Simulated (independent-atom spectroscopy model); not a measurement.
**X-ray reflectivity of ZnSe / InSb / GaN**

Model calculation of the specular X-ray reflectivity by Parratt recursion with Névot-Croce roughness and Henke factors; no beam divergence or background; θ is the grazing angle of incidence, not 2θ. Photon energy 10000 eV; layers from the top.

```
layer  density (g/cm³)  thickness (nm)  roughness of its top (nm)
 ZnSe             4.51             5.6                       0.73
 InSb             5.13            17.1                       0.85
  GaN             6.15       substrate                       0.54
```

| θ (°) | log₁₀ R |
| --- | --- |
| 0.08 | -0.02 |
| 0.11 | -0.04 |
| 0.14 | -0.05 |
| 0.17 | -0.07 |
| 0.2 | -0.10 |
| 0.23 | -0.19 |
| 0.26 | -1.72 |
| 0.29 | -1.05 |
| 0.32 | -1.89 |
| 0.35 | -2.08 |
| 0.38 | -1.96 |
| 0.41 | -2.24 |
| 0.44 | -2.74 |
| 0.47 | -2.68 |
| 0.5 | -2.51 |
| 0.53 | -2.61 |
| 0.56 | -2.91 |
| 0.59 | -3.16 |
| 0.62 | -3.05 |
| 0.65 | -2.99 |
| 0.68 | -3.12 |
| 0.71 | -3.45 |
| 0.74 | -3.74 |
| 0.77 | -3.65 |
| 0.8 | -3.59 |
| 0.83 | -3.73 |
| 0.86 | -4.12 |
| 0.89 | -4.50 |
| 0.92 | -4.31 |
| 0.95 | -4.18 |
| 0.98 | -4.31 |
| 1.01 | -4.73 |
| 1.04 | -5.05 |
| 1.07 | -4.72 |
| 1.1 | -4.57 |
| 1.13 | -4.68 |
| 1.16 | -5.05 |
| 1.19 | -5.39 |
| 1.22 | -5.12 |
| 1.25 | -4.96 |
| 1.28 | -5.04 |
| 1.31 | -5.39 |
| 1.34 | -5.91 |
| 1.37 | -5.72 |
| 1.4 | -5.48 |
| 1.43 | -5.52 |
| 1.46 | -5.87 |
| 1.49 | -6.61 |
| 1.52 | -6.43 |
| 1.55 | -6.03 |

The reflectivity stays below one half from 0.26° on. Away from its ends the grid shows 10 minima deeper than 0.02 in log₁₀ R, and log₁₀ R is -6.0 at 1.55°.
